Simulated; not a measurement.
**Notes on SnPd3**

```yaml
crystal:
  lattice:
    - [3.94193, 0.00000, 0.00000]
    - [0.00000, 3.94193, 0.00000]
    - [0.00000, 0.00000, 3.94193]
  atoms:
    - { symbol: Pd, position: [0.50000, 0.50000, 0.00000] }
    - { symbol: Pd, position: [0.00000, 0.50000, 0.50000] }
    - { symbol: Pd, position: [0.50000, 0.00000, 0.50000] }
    - { symbol: Sn, position: [0.00000, 0.00000, 0.00000] }
```

Single point with r2SCAN, no spin polarisation. Cutoff 500 eV, PAW datasets, 7×7×7 Γ-centred k mesh, gaussian filling (width 0.0146 eV).

Charges: Bader charges in e: Sn +0.91, Pd -0.30. In the mean Sn gives up most and Pd takes most.
Electronic structure: It is a metal, with about 1 states/eV a cell as the mean within 0.25 eV of the Fermi level, mostly Pd d (79 %).
Contacts: Pd–Pd at 2.79 Å: least valence density 0.28 e/Å³ and ELF 0.20 there. Pd–Sn at 2.79 Å: least valence density 0.29 e/Å³ and ELF 0.28 there. These are pseudo-fields; inside the PAW spheres they differ from the all-electron ones.
Stress: The pressure is 8.4 GPa (compression positive), so with the atoms held at these fractions the cell would first expand.
Relaxing would lower it.

Origin: a known structure type with other elements, at an estimated volume, so it need not be a known compound.

The run behind this (4 atoms in its input) took 33 s of wall time on one thread (processor not recorded). The program was a development build.
